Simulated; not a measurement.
# Two runs on ScHg

The cell is COD entry 1522352, as deposited and not checked against the literature; nothing was relaxed.

First run: DFT, PBE, all-electron LAPW, scalar-relativistic.

Command: `dft run input.yaml --threads 1 --pin off --max-ram 2048MiB --backend cpu --events-out ev --progress --plain --runs-dir out` The run took 11 s on 1 thread of Arm Neoverse V1, with other jobs on the host, peak memory 0.29 GiB.

```yaml
crystal:
  lattice:
    - [3.48, 0.0, 0.0]
    - [0.0, 3.48, 0.0]
    - [0.0, 0.0, 3.48]
  atoms:
    - { symbol: Sc, position: [0.5, 0.5, 0.5] }
    - { symbol: Hg, position: [0.0, 0.0, 0.0] }
kpoints:
  mp_grid: { grid: [12, 12, 12] }
scf:
  occupations: { method: fermi_dirac, width: 0.08 }
hamiltonian:
  xc: pbe
  pseudopotentials: { kind: all_electron, lapw: { basis_error: 0.03 } }
output:
  forces: true
  stress: true
  eigenvalues: true
```

Result: converged; pressure 3.23 GPa; 9 SCF iterations.

Spin polarisation is left out, and whether a magnetic state lies lower isn't shown here.

No spin–orbit coupling, which matters for the heavy atoms here.

The input is then changed:

```diff
@@ -5,8 +5,8 @@
     - [0.0, 0.0, 3.48]
   atoms:
-    - { symbol: Sc, position: [0.5, 0.5, 0.5] }
-    - { symbol: Hg, position: [0.0, 0.0, 0.0] }
+    - { symbol: Sc, position: [0.5, 0.5, 0.5], spin: -4.0 }
+    - { symbol: Hg, position: [0.0, 0.0, 0.0], spin: 2.0 }
 kpoints:
-  mp_grid: { grid: [12, 12, 12] }
+  mp_grid: { grid: [6, 6, 6] }
 scf:
   occupations: { method: fermi_dirac, width: 0.08 }
@@ -18,3 +18,6 @@
   stress: true
   eigenvalues: true
+accuracy: medium
+magnetization:
+  spin_polarized: true
```

(1) Predict the outcome of the changed run.

## Answers

(1) It converged; pressure 3.06 GPa; moment -0.14 μB; 15 SCF iterations.
